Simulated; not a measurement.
**Na2Se: computed property card**

Na2Se (anti-fluorite, space group No. 225), a = b = c = 6.849 Å, α = β = γ = 90.00°; the cell used has 3 atoms.

Space group Fm-3m (No. 225), anti-fluorite; conventional cell a = 6.849 Å, b = 6.849 Å, c = 6.849 Å, α = 90.00°, β = 90.00°, γ = 90.00°.

Method: PBE in a plane-wave PAW code. The cell and atoms are relaxed at this level. Other levels are named where they apply.

### Cell and energy

| Item | Result |
|---|---|
| Volume per atom | 26.77 Å³ |
| Density | 2.58 g/cm³ |
| Formation energy from the elements (no fitted shifts) | -1.07 eV/atom |

### Electronic structure

| Property | Value |
|---|---|
| Band gap | 2.01 eV (direct) |
| Valence-band maximum | at Γ |
| Conduction-band minimum | at Γ |
| Electron effective mass | 0.23 mₑ (isotropic) |
| Hole effective mass, band 1 of 3 at the edge | 2.2 along [100], 5.8 along [111] (mₑ) |
| Hole effective mass, band 2 of 3 at the edge | 2.2 along [100], 2.2 along [110], 5.8 along [111] (mₑ) |
| Hole effective mass, band 3 of 3 at the edge | 0.33 along [100], 0.29 along [110], 0.28 along [111] (mₑ) |

### Mechanics

| Item | Value |
|---|---|
| Bulk modulus (Birch–Murnaghan fit) | 23.9 GPa |
| Pressure derivative B′ | 4.3 |

The workflow started from an entry of the Crystallography Open Database (COD). Its standing as an ambient phase is unchecked. The cell was relaxed with PBE under the symmetry of its start; whether a distortion lowers the energy is not shown. The references are the lowest solids computed at this level, not always the standard phases. Scalar-relativistic: spin–orbit coupling is off unless named, which matters more the heavier the elements.

Potentials: the later of the program's two PAW sets.
